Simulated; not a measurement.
# Cs2TlGaI6: zone-centre modes

Level of theory: DFT PBE, scalar-relativistic, plane waves, PAW. Cutoff 420 eV, Γ-centred 6×6×6 k-points, Gaussian smearing of 0.05 eV. Spin–orbit coupling is left out, which can shift energies with elements as heavy as these. No spin polarisation.

The undisturbed cell (relaxed at this level; it needn't be the usual structure):

```yaml
crystal:
  lattice:
    - [0.00000, 6.16808, 6.16808]
    - [6.16808, 0.00000, 6.16808]
    - [6.16808, 6.16808, 0.00000]
  atoms:
    - { symbol: Cs, position: [0.75000, 0.75000, 0.75000] }
    - { symbol: Cs, position: [0.25000, 0.25000, 0.25000] }
    - { symbol: Tl, position: [0.50000, 0.50000, 0.50000] }
    - { symbol: Ga, position: [0.00000, 0.00000, 0.00000] }
    - { symbol: I, position: [0.77010, 0.22990, 0.22990] }
    - { symbol: I, position: [0.22990, 0.22990, 0.77010] }
    - { symbol: I, position: [0.22990, 0.77010, 0.77010] }
    - { symbol: I, position: [0.22990, 0.77010, 0.22990] }
    - { symbol: I, position: [0.77010, 0.22990, 0.77010] }
    - { symbol: I, position: [0.77010, 0.77010, 0.22990] }
```

Harmonic modes by finite displacements of 0.02 Å, without the LO–TO term.

**Question.** At this geometry, is the structure stable against these modes?

**Answer.** No: 3 modes are unstable, the strongest at 17i cm⁻¹.

**Question.** List the wavenumbers in cm⁻¹.

**Answer.** 17i, 17i, 17i, 0, 0, 0, 19, 19, 19, 21, 21, 21, 30, 30, 30, 37, 37, 37, 59, 59, 59, 73, 73, 87, 87, 87, 109, 115, 115, 115.

Cost: 1 run of about 22 core-minutes, on Intel Xeon Processor @ 2.50GHz (Skylake/Cascade Lake) (shared hosts).